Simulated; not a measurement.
## Formation energy of MgPa (CuAu-type structure)

Level of theory: DFT, PBEsol, scalar-relativistic, collinear spin; plane waves to 420 eV with PAW datasets, Γ-centred 10×10×6 mesh, 0.05 eV Gaussian smearing. The datasets are the program's generated set soft_2.

The structure was built from a prototype; whether the compound forms in it isn't claimed.

It takes space group P4/mmm (No. 123, tetragonal). Conventional cell: a = 2.940 Å, b = 2.940 Å, c = 5.248 Å, α = 90.00°, β = 90.00°, γ = 90.00°. Pa (site symmetry 4/mmm) is surrounded by 4 Pa at 2.94 Å and 8 Mg at 3.35 Å. Mg (site symmetry 4/mmm) is surrounded by 4 Mg at 2.94 Å and 8 Pa at 3.35 Å. (Shells end 15 % past the nearest neighbour.)

The elements were computed in their standard states with the same datasets, cutoff and functional (metals past bismuth relaxed, though not below 94.5 % of their measured volumes, the rest of the way estimated from pressure and bulk modulus). The compound's run is ferromagnetic, with site spin moments Pa 0.18 μB. Total energies depend on the potentials used, so only differences within one code and one set of settings carry meaning.

Energy of the relaxed cell (2 atoms, smearing extrapolated to zero): -15378.317 eV. Elements, in eV/atom: Pa -13466.883, Mg -1912.049.

Question: What is the formation energy?

Answer: [-15378.317 − (1 × -13466.883 + 1 × -1912.049)] / 2 = 0.31 eV/atom, or 30 kJ per mole of atoms.

The value is for 0 K, without zero-point energy. A positive value means that this structure is unstable even against the elements at this level.

For elements this heavy, spin–orbit coupling would shift levels and gaps; it isn't included here. The run wasn't fully tested for a lower electronic state. Site moments are of spin, integrated over atomic spheres.

Cost: 5 of the runs behind this (inputs of 2 atoms) took 15 to 22 s of wall time each (median 18 s), on 4 threads (processor not recorded). The program was a development build.
